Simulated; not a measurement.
## Is this NbSi2B6 stable against decomposition?

Method: DFT PBE, scalar-relativistic, plane waves, PAW. Settings: cutoff 420 eV, Γ-centred meshes spaced at most about 0.3 Å⁻¹, and about 0.25 Å⁻¹ or finer for metals (2π included), Gaussian smearing. No spin polarisation.

The zero of energy is the elements' standard structures at the same level; no fitted shifts are applied.

All energies are static (0 K, no zero-point motion).

The competitors are the elements and 14 reference phases of this chemical system (from databases or known types, among them Nb2B3, Nb3B2, Nb3B4, Nb3Si, Nb3Si2, Nb5B6, Nb5Si3, Nb5Si3B), relaxed at the same level; other known phases may be missing.

The candidate was reached from: Cs2GeF6 type (Fm-3m).

```yaml
crystal:
  lattice:
    - [0.00000, 3.53787, 3.53787]
    - [3.53787, 0.00000, 3.53787]
    - [3.53787, 3.53787, 0.00000]
  atoms:
    - { symbol: Nb, position: [0.00000, 0.00000, 0.00000] }
    - { symbol: Si, position: [0.25000, 0.25000, 0.25000] }
    - { symbol: Si, position: [0.75000, 0.75000, 0.75000] }
    - { symbol: B, position: [0.67792, 0.32209, 0.32209] }
    - { symbol: B, position: [0.32209, 0.67792, 0.32209] }
    - { symbol: B, position: [0.32209, 0.67792, 0.67792] }
    - { symbol: B, position: [0.67792, 0.32209, 0.67792] }
    - { symbol: B, position: [0.32209, 0.32209, 0.67792] }
    - { symbol: B, position: [0.67792, 0.67792, 0.32209] }
```

Question: Into what would it decompose?

Answer: Its formation energy is 0.596 eV/atom. The lowest competing mixture at this composition is this:

```tsv
phase	space group	source	share of atoms	ΔE_f (eV/atom)
Si	-	element	0.0741	-0.0007
NbB2	P6/mmm (No. 191)	Materials Project	0.3333	-0.731
SiB3	Imma (No. 74)	Materials Project	0.5926	-0.040
```

The lowest database cell of Si (-0.0007) lies slightly below the reference, hence the non-zero entry.

The mixture lies at -0.267 eV/atom, and the candidate lies 0.86 eV/atom above it. The candidate matches no cell in the subsets of the Crystallography Open Database and the Materials Project at hand. The margin is far too high for a likely synthesis. It holds B–B units of three or more atoms (shortest 1.78 Å).
